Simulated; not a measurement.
hypothetical MoTe2 (fluorite type, space group Fm-3m)

```yaml
crystal:
  lattice:
    - [0.00000, 6.56076, 6.56076]
    - [3.28038, 3.28038, 6.56076]
    - [3.28038, 3.28038, 0.00000]
  atoms:
    - { symbol: Mo, position: [0.00000, 0.00000, 0.00000] }
    - { symbol: Mo, position: [0.50000, 0.00000, 0.00000] }
    - { symbol: Te, position: [0.00000, 0.25000, 0.25000] }
    - { symbol: Te, position: [0.50000, 0.25000, 0.25000] }
    - { symbol: Te, position: [0.00000, 0.75000, 0.75000] }
    - { symbol: Te, position: [0.50000, 0.75000, 0.75000] }
```

The atoms are displaced by Q × the pattern below (from a DFPT mode at X = (0.5, 0.5, 0.0), largest move 1; Q in Å), at fixed cell. It is one choice among 2 degenerate patterns. (q is in reciprocal vectors of the primitive cell; the cell shown is doubled to hold the pattern.)

| atom | x | y | z |
|---|---|---|---|
| Te3 | 0.000 | -1.000 | 0.000 |
| Te4 | 0.000 | 1.000 | 0.000 |
| Te5 | 0.000 | 1.000 | 0.000 |
| Te6 | 0.000 | -1.000 | 0.000 |

Atoms not listed stay in place.

Method: PBEsol (plane waves to 420 eV, PAW, scalar-relativistic). k mesh 12×12×12 (Γ-centred), Fermi-Dirac smearing 0.05 eV. Energies are smeared free energies. With partly filled bands, energies and forces of such displacements shift with the k mesh and the smearing. MoTe2 is run without spin polarisation. MoTe2 was placed on the fluorite prototype; in this space group it isn't among the measured cells at hand, so it is a hypothetical phase, unless it forms under other conditions. MoTe2 was relaxed with its symmetry unable to fall. Spin-orbit coupling is left out, though Te is heavy. The zero of ΔE is the undisplaced structure. The last digit holds for this mesh only.

```json
[
 {"Q (Å)": "-0.2800", "ΔE (meV/cell)": "539.8"},
 {"Q (Å)": "-0.2333", "ΔE (meV/cell)": "373.3"},
 {"Q (Å)": "-0.1867", "ΔE (meV/cell)": "237.5"},
 {"Q (Å)": "-0.1400", "ΔE (meV/cell)": "132.5"},
 {"Q (Å)": "-0.0933", "ΔE (meV/cell)": "withheld"},
 {"Q (Å)": "-0.0467", "ΔE (meV/cell)": "14.5"},
 {"Q (Å)": "0.0000", "ΔE (meV/cell)": "0.0"},
 {"Q (Å)": "0.0467", "ΔE (meV/cell)": "14.5"},
 {"Q (Å)": "0.0933", "ΔE (meV/cell)": "withheld"},
 {"Q (Å)": "0.1400", "ΔE (meV/cell)": "132.5"},
 {"Q (Å)": "0.1867", "ΔE (meV/cell)": "237.5"},
 {"Q (Å)": "0.2333", "ΔE (meV/cell)": "373.3"},
 {"Q (Å)": "0.2800", "ΔE (meV/cell)": "539.8"}
]
```

Problem. Fit an even polynomial form (powers 2, 4, 6) to the given rows and predict ΔE at Q = 0.0933.

Solution. Least squares on the 11 given rows: ΔE = (6674)·Q² + (4992)·Q⁴ + (-29350)·Q⁶, in meV/cell with Q in Å; root-mean-square residual 0.04 meV/cell. At 0.0933 the fit gives 58.5 meV/cell; the calculation gives 58.3 meV/cell, so the interpolation is off by 0.2 (+0.3 %). The quadratic term alone would give 58.1 meV/cell.

(A displaced cell: forces are minus the slopes of the energy, force constants its curvatures, and phonons follow from these.)
